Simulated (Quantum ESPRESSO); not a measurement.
**Quadrupole interaction in Rb₂HfF₆**

```xyz
9
Lattice="6.0701 0.0000 0.0000 -3.0350 5.2568 0.0000 0.0000 0.0000 4.7682" Properties=species:S:1:pos:R:3 pbc="T T T"
Rb     0.0000     3.5045     3.3092
Rb     3.0350     1.7523     1.4590
Hf     0.0000     0.0000     0.0000
F      4.6279     0.8326     3.6733
F     -1.5929     4.4242     1.0949
F      3.0350     3.5916     3.6733
F      0.0000     1.6653     1.0949
F      1.4421     0.8326     3.6733
F      1.5929     4.4242     1.0949
```
The cell comes from the Materials Project (a computed structure). It is Rb2HfF6 in P-3m1; whether this form has been observed was not checked. Stability against distortions was not tested. Forces on the atoms reach 0.14 eV/Å at this level. The run has no spin polarisation.

Principal values are ordered |Vxx| ≤ |Vyy| ≤ |Vzz|, η = (Vxx − Vyy)/Vzz, and C_Q = eQVzz/h is given by its size. Cores are frozen. Against all-electron runs on small test molecules, this scheme's |Vzz| missed by −6 to +4 % (−29 % in KF) on F. Rb, Hf had no test against all-electron runs. Spin–orbit coupling is left out, a limit on Hf.

Quadrupole moments taken as inputs (sizes, barn, from the tables of PySCF and pymatgen): ⁸⁵Rb 0.276, ¹⁷⁷Hf 3.37.

What do the calculations give at each independent site (field gradients by the PAW reconstruction of the field gradient on a scalar-relativistic PBE ground state (a modified build of Quantum ESPRESSO, JTH datasets), 22.5 Ha, k-mesh 4×4×5 through Γ)?


```json
[
 {"site": "Rb (atoms 1, 2)", "site symmetry": "3m", "Vzz (a.u.)": "-0.131", "η_Q": "0.00", "∣C_Q∣ (MHz)": "8.53 (⁸⁵Rb)"},
 {"site": "Hf (atom 3)", "site symmetry": "-3m", "Vzz (a.u.)": "0.990", "η_Q": "0.00", "∣C_Q∣ (MHz)": "784 (¹⁷⁷Hf)"},
 {"site": "F (atoms 4, 5, 6, 7, 8, 9)", "site symmetry": "m", "Vzz (a.u.)": "0.246", "η_Q": "0.38", "∣C_Q∣ (MHz)": "–"}
]
```
